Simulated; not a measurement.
A run. Input:

Input:
```yaml
crystal:
  lattice:
    - [3.9353193199, 3.7893086083, 0.0]
    - [-3.9353193199, 3.7893086083, 0.0]
    - [-3.7592320408, 0.0, 6.9580703694]
  atoms:
    - { symbol: Cs, position: [0.8605609326, 0.8445103795, 0.748480647] }
    - { symbol: Cs, position: [0.1554896205, 0.1394390674, 0.248480647] }
    - { symbol: Cr, position: [0.3351925704, 0.345244417, 0.7465783262] }
    - { symbol: Cr, position: [0.654755583, 0.6648074296, 0.2465783262] }
    - { symbol: O, position: [0.6869834322, 0.888643473, 0.3382098722] }
    - { symbol: O, position: [0.111356527, 0.3130165678, 0.8382098722] }
    - { symbol: O, position: [0.3701106335, 0.7023110278, 0.088988102] }
    - { symbol: O, position: [0.2976889722, 0.6298893665, 0.588988102] }
    - { symbol: O, position: [0.3207696175, 0.1262742003, 0.6528791234] }
    - { symbol: O, position: [0.8737257997, 0.6792303825, 0.1528791234] }
    - { symbol: F, position: [0.640190898, 0.3068245864, 0.9248739292] }
    - { symbol: F, position: [0.6931754136, 0.359809102, 0.4248739292] }
kpoints:
  mp_grid: { grid: [6, 6, 4] }
  band_path:
    path:
      - [[0.0, 0.0, 0.0], [0.0, 0.0, 0.5], [0.4077962055, 0.4077962055, 0.5]]  # Γ-A-I_2
      - [[-0.4077962055, 0.5922037945, 0.5], [-0.5, 0.5, 0.5], [0.0, 0.0, 0.0], [0.5, 0.5, 0.0]]  # I-M_2-Γ-Y
      - [[0.0, 0.5, 0.5], [0.0, 0.0, 0.0], [0.0, 0.5, 0.0]]  # L_2-Γ-V_2
      - [VBM, CBM]
    npoints: 16
basis: { xc_grid: 2 }
hamiltonian:
  xc: lda
  pseudopotentials: { kind: paw }
scf:
  n_extra_bands: 24
  convergence: { dr2_threshold: 0.0000000001 }
  occupations: { method: fixed }
checkpoint: { write: static.run }
output:
  forces: true
  stress: true
  eigenvalues: true
  cutoff_correction: 700 eV
  dos:
    e_range: [-15.0, 12.0]
    de: 0.05
    nscf_kmesh: { grid: [8, 8, 6] }
    projected: { site_lists: { cell: [Cr, Cs, F, O] } }
```

Output (shortened):

```
Pseudopotential: Cs, paw, valence charge 9
Pseudopotential: Cr, paw, valence charge 14
Pseudopotential: O, paw, valence charge 6
Pseudopotential: F, paw, valence charge 7
Functional definition: SPW92
Crystal: 12 atoms, lattice volume = 207.519 Å³
Basis set: ecut = 420 eV, 4083 PW (Γ), exchange–correlation on 80×80×108 points (8 copies of the dense FFT grid, shifted against one another)
Bands: 72, of which v1, the nominal top of the filled ones, is band 48 counted from 1 (47 counted from 0)
Symmetry: 2 space group operations
Space group: Cc (ITA 9), of the structure as read, at distance tolerance 5.9e-5 Å
k-points: 47 of 144 (time reversal used)
SCF iter   1: F=—  HF=-22579.154221 eV  |F-HF|=—  |Δ(HF+E_count)|=         —  Δρ=1.80e-2  dr2=6.49e-1  ethr=1.77e-3  ⟨swp⟩=4.3  Hψ=11517  notcnv=0  defer=963
preconditioner: auto → Resta (q_TF=auto, 2.399 Å⁻¹)
SCF iter   2: F=—  HF=-22579.210401 eV  |F-HF|=—  |Δ(HF+E_count)|=   5.62e-2  Δρ=2.72e-2  dr2=1.62e0  ethr=6.76e-4  ⟨swp⟩=2.5  Hψ=5756  notcnv=0  defer=939  recentre
SCF iter   3: F=—  HF=-22579.057445 eV  |F-HF|=—  |Δ(HF+E_count)|=   1.53e-1  Δρ=7.78e-3  dr2=1.28e-1  ethr=6.76e-4  ⟨swp⟩=2.0  Hψ=4187  notcnv=0  defer=847
SCF iter   4: F=—  HF=-22579.033934 eV  |F-HF|=—  |Δ(HF+E_count)|=   2.35e-2  Δρ=1.68e-3  dr2=3.40e-3  ethr=1.33e-4  ⟨swp⟩=3.0  Hψ=5475  notcnv=0  defer=1030
SCF iter   5: F=—  HF=-22579.033592 eV  |F-HF|=—  |Δ(HF+E_count)|=   3.42e-4  Δρ=1.12e-3  dr2=2.43e-3  ethr=3.54e-6  ⟨swp⟩=2.0  Hψ=4256  notcnv=0  defer=1034
SCF iter   6: F=—  HF=-22579.033287 eV  |F-HF|=—  |Δ(HF+E_count)|=   3.06e-4  Δρ=2.77e-4  dr2=1.03e-4  ethr=2.53e-6  ⟨swp⟩=2.0  Hψ=3250  notcnv=0  defer=1022
SCF iter   7: F=—  HF=-22579.033292 eV  |F-HF|=—  |Δ(HF+E_count)|=   5.62e-6  Δρ=1.01e-4  dr2=1.66e-5  ethr=1.07e-7  ⟨swp⟩=2.1  Hψ=3794  notcnv=0  defer=846
SCF iter   8: F=—  HF=-22579.033301 eV  |F-HF|=—  |Δ(HF+E_count)|=   9.18e-6  Δρ=3.35e-5  dr2=1.90e-6  ethr=1.73e-8  ⟨swp⟩=2.1  Hψ=3726  notcnv=0  defer=846
SCF iter  16: F=-22579.033485 eV  HF=-22579.033485 eV  |F-HF|=7.28e-12  |Δ(HF+E_count)|=  3.64e-12  Δρ=9.21e-8  dr2=1.75e-11  ethr=1.00e-12  ⟨swp⟩=13.4  Hψ=19190  notcnv=0
SCF 1 converged in 16 iterations: F = -22579.033485 eV  dr2 = 1.75e-11
NSCF: frozen V_eff on 68 k-points
NSCF: frozen V_eff on 68 k-points
NSCF: frozen V_eff on 68 k-points
NSCF: frozen V_eff on 29 k-points
NSCF: frozen V_eff on 6 k-points
NSCF: frozen V_eff on 5 k-points
NSCF: frozen V_eff on 5 k-points
NSCF: frozen V_eff on 132 k-points
NSCF: frozen V_eff on 114 k-points
SCF converged after 16 iterations
Free energy (F): -22579.033485 eV
Harris-Foulkes:  -22579.033485 eV  (|F-HF|=7.28e-12)
Internal energy: -22579.033485 eV  (E = F + TS)
E sigma→0 (E₀):  -22579.033485 eV
Estimated correction to a cutoff of 700 eV: -0.078759 eV
Fermi energy:    3.040781 eV
--- Per-component energies (eV) ---
  E_band       = -1042.641144
  E_kinetic    = 2412.375949
  E_local      = -9918.515314  (includes V_loc(G=0)·N_el)
  E_nonlocal   = 678.496609
  E_hartree    = 4008.948275
  E_xc         = -1207.907053
  E_vxc        = -1362.315269  (∫ρ·V_xc dr)
  E_paw        = -13337.751410  (= ΣΔE_a)
  E_vpaw       = -870.598666  (= ΣTr[D̂ρ^β])
  E_aug_tail   = 0.019154  (compensation charges beyond the density's cutoff)
  E_ewald      = -5216.779090
  E_core_change = 2.079394  (= ΣΔE_core)
  E_smearing   =  0.000000  (= −TS)
  E_closure    =  0.000000  (closes the sum)
  Σ components = -22579.033485   (vs F -22579.033485, Δ=0.00e0)
  [band-id]    e_kinetic+e_local+e_nonlocal+2·e_hartree+e_vxc+e_vpaw+e_augmentation_tail = -1042.640987   (vs E_band -1042.641144, Δ=1.57e-4)
--- Forces (eV/Å), atoms counted from 1 ---
  atom   1  Cs     0.00020521     0.00038186     0.00022689
  atom   2  Cs     0.00020521    -0.00038186     0.00022689
  atom   3  Cr    -0.00008817    -0.00126761    -0.00036690
  atom   4  Cr    -0.00008817     0.00126761    -0.00036690
  atom   5  O      0.00001652    -0.00037856    -0.00014949
  atom   6  O      0.00001652     0.00037856    -0.00014949
  atom   7  O      0.00016449     0.00002992     0.00024870
  atom   8  O      0.00016449    -0.00002992     0.00024870
  atom   9  O     -0.00022309     0.00030760    -0.00000213
  atom  10  O     -0.00022309    -0.00030760    -0.00000213
  atom  11  F     -0.00007399     0.00018330     0.00004374
  atom  12  F     -0.00007399    -0.00018330     0.00004374
  max |Σ_I F_I| component: 1.93e-6 eV/Å
--- Stress (GPa, compression-positive) ---
        0.002542       0.000000      -0.002173
        0.000000      -0.005050       0.000000
       -0.002173       0.000000      -0.004056
  P = ⅓ Tr σ = -0.0022 GPa (-0.022 kbar)
--- Band table (eV; the first three rows and the last of 47) ---
  k-point 0: bands = ["-68.2401", "-68.2400", "-40.0887", "-40.0885", "-40.0739", "-40.0738", "-40.0142", "-40.0135", "-18.7066", "-18.6824", "-15.1314", "-14.9710", "-13.0165", "-12.9893", "-12.6742", "-12.6321", "-12.5241", "-12.4798", "-2.8210", "-2.3976", …
  k-point 1: bands = ["-68.2400", "-68.2400", "-40.0887", "-40.0885", "-40.0739", "-40.0738", "-40.0141", "-40.0136", "-18.7030", "-18.6858", "-15.1089", "-14.9954", "-13.0261", "-13.0056", "-12.6521", "-12.6241", "-12.5180", "-12.4864", "-2.7103", "-2.4589", …
  k-point 2: bands = ["-68.2400", "-68.2400", "-40.0886", "-40.0886", "-40.0739", "-40.0739", "-40.0139", "-40.0139", "-18.6943", "-18.6943", "-15.0532", "-15.0532", "-13.0278", "-13.0278", "-12.6240", "-12.6240", "-12.5025", "-12.5025", "-2.5399", "-2.5399", …
  k-point 46: bands = ["-68.2400", "-68.2400", "-40.0886", "-40.0886", "-40.0739", "-40.0739", "-40.0139", "-40.0139", "-18.6905", "-18.6905", "-15.0079", "-15.0079", "-13.0147", "-13.0147", "-12.6393", "-12.6393", "-12.5887", "-12.5887", "-2.6308", …
```

Cost: about 7 core-minutes (a rough figure) on shared cores.

The first step of the workflow began from a Materials Project structure, measured or hypothetical; the Crystallography Open Database copy checked does not list it. With O and F taken as one species the cell has the higher symmetry C2/c, so it may be an ordered model of a mixed-site phase. Whether it is the stable phase at ambient conditions was not checked. The LDA relaxation kept the symmetry of its start; of distortions, only those at the zone centre were tested. The run is not spin-polarised. No Hubbard U is applied. Scalar-relativistic: spin–orbit coupling is off unless named, which matters more the heavier the elements.

Potentials: the later of the program's two PAW sets.

The program is a plane-wave DFT code.
